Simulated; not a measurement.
## Alloying CoSi$_{2}$ with Cd

Level of theory: DFT PBEsol, scalar-relativistic, plane waves, PAW. (420 eV cutoff, 6×6×6 k-mesh, Gaussian smearing of 0.10 eV, collinear spin)

The relaxed crystal:

```
CELL_PARAMETERS angstrom
5.31167 0.00000 0.00000
0.00000 -5.31167 0.00000
0.00000 0.00000 -5.31167
ATOMIC_POSITIONS crystal
Co 0.00000 0.00000 0.00000
Co 0.50000 0.50000 0.00000
Co 0.50000 0.00000 0.50000
Co 0.00000 0.50000 0.50000
Si 0.25000 0.25000 0.25000
Si 0.75000 0.75000 0.25000
Si 0.75000 0.25000 0.75000
Si 0.25000 0.75000 0.75000
Si 0.75000 0.75000 0.75000
Si 0.25000 0.25000 0.75000
Si 0.25000 0.75000 0.25000
Si 0.75000 0.25000 0.25000
```

Cd takes some of the 4 Co sites (atoms counted from 1 in the order above); cell and atoms are relaxed within the symmetry of each ordered start. The mixing energy is per mixed site over the two end members in this structure and cell, which needn't be the stable phases, so a gain doesn't show that the mixture is stable. These are small ordered cells, not random alloys.

Starting moments were lost in some runs.

(1) Give the relaxed cell with Cd on sites 2 3 4.

Results:

(1)
```
CELL_PARAMETERS angstrom
6.10335 0.00000 0.00000
0.00000 -6.10335 0.00000
0.00000 0.00000 -6.10335
ATOMIC_POSITIONS crystal
Co 0.00000 0.00000 0.00000
Cd 0.50000 0.50000 0.00000
Cd 0.50000 0.00000 0.50000
Cd 0.00000 0.50000 0.50000
Si 0.21569 0.21569 0.21569
Si 0.78431 0.78431 0.21569
Si 0.78431 0.21569 0.78431
Si 0.21569 0.78431 0.78431
Si 0.78431 0.78431 0.78431
Si 0.21569 0.21569 0.78431
Si 0.21569 0.78431 0.21569
Si 0.78431 0.21569 0.21569
```
Mixing energy -107.8 meV/site, space group Pm-3m (221).

Cost: 5 runs of about 28 core-minutes in all, on AMD EPYC 7R32 (Zen 2) (shared hosts).